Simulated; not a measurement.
Task: TiTe₂ (CdI2 type, P-3m1) is relaxed with the unnamed program at the r²SCAN+D4 level (PAW). What lattice parameters of the conventional cell result?

Result: a = 3.793 Å, c = 6.647 Å.

Task: Give the free coordinates with the occupied sites.

Result: In one choice of origin and axes:

```json
[
 {"atom": "Ti", "site": "1a", "symmetry": "-3m.", "x": "0.0000", "y": "0.0000", "z": "0.0000"},
 {"atom": "Te", "site": "2d", "symmetry": "3m.", "x": "0.3333", "y": "0.6667", "z": "0.2545"}
]
```

Task: Is it a metal or does it have a gap at this level?

Result: No gap at this level.

Symmetry was held in the r²SCAN+D4 relaxation. The run is not spin-polarised. Scalar-relativistic: spin–orbit coupling is off unless named, which matters more the heavier the elements.

Potentials: the later of the program's two PAW sets.
